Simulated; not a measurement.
MgO (rock salt, space group No. 225) under volume change, DFT-HSE06 with PAW potentials, scaled uniformly.

```csv
V (Å³/atom),E − E(relaxed) (meV/atom),P (GPa),gap on the k-mesh (eV)
8.440,___,___,___
8.718,19.2,11.69,7.25
8.997,4.5,5.39,6.90
9.275,0.0,-0.02,6.56
9.553,___,___,___
9.831,15.8,-8.66,5.96
10.110,33.9,-12.09,5.68
```

Question: What belongs in the gaps?

Answer: 
- 8.440, E − E(relaxed) (meV/atom): 45.7
- 8.440, P (GPa): 19.05
- 8.440, gap on the k-mesh (eV): 7.63
- 9.553, E − E(relaxed) (meV/atom): 4.2
- 9.553, P (GPa): -4.66
- 9.553, gap on the k-mesh (eV): 6.25

Question: What does a third-order Birch–Murnaghan fit give for V₀, B₀ and B′?

Answer: V₀ = 9.27 Å³/atom, B₀ = 167 GPa, B′ = 4.1.

Question: How does the gap respond to pressure near equilibrium?

Answer: dE_g/d ln V ≈ -10.8 eV, so dE_g/dP = −(dE_g/d ln V)/B₀ ≈ 64 meV/GPa (for the gap sampled on this mesh).

Space group Fm-3m (rock salt). The cell was relaxed with HSE06 under the symmetry of its start.

Potentials: the earlier of the program's two PAW sets. The files were generated under PBE; for other functionals the program regenerates the frozen cores, and for LDA and PBEsol the local potential too.
